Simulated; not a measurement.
Relaxed PbI₂ (CdI2 type):

```
CELL_PARAMETERS angstrom
      4.55930     0.00000     0.00000
     -2.27965     3.94847     0.00000
      0.00000     0.00000     6.97268
ATOMIC_POSITIONS crystal
  Pb 0.00000 0.00000 0.00000
  I  0.33333 0.66667 0.27092
  I  0.66667 0.33333 0.72908
```

Scan: atom 3 (I, nearest neighbour Pb at 3.240 Å; its periodic images, 4.6 Å or more away, move with it) is displaced along Cartesian x, direction (1.000, 0.000, 0.000) in Cartesian axes, by s. The other atoms stay.

The numbers are results of PBE-D3(BJ) (plane waves to 420 eV, PAW, scalar-relativistic), not measurements. k mesh 7×7×4 (Γ-centred), Fermi-Dirac smearing 0.05 eV. E stands for the smeared free energy. PbI2 was relaxed with its symmetry unable to fall. Spin-orbit coupling is left out, though I and Pb are heavy. The PAW data are the program's earlier set. The zero of ΔE is the undisplaced structure.

| s (Å) | ΔE (meV/cell) |
|---|---|
| -0.970 | withheld |
| -0.776 | 550 |
| -0.582 | 304 |
| -0.388 | 133 |
| -0.194 | 33 |
| 0.000 | 0 |
| 0.194 | 33 |
| 0.388 | 133 |
| 0.582 | 304 |
| 0.776 | 550 |
| 0.970 | withheld |

### Question
Fit an even polynomial form (powers 2, 4) to the given rows and predict ΔE at s = 0.970.

### Answer
Least squares on the 9 given rows: ΔE = (875.6)·s² + (62.75)·s⁴, in meV/cell with s in Å; root-mean-square residual 0.2 meV/cell. At 0.970 the fit gives 879 meV/cell; the calculation gives 874 meV/cell, so the extrapolation is off by 5 (+0.6 %). The quadratic term alone would give 824 meV/cell.

(A displaced cell: forces are minus the slopes of the energy, force constants its curvatures, and phonons follow from these.)
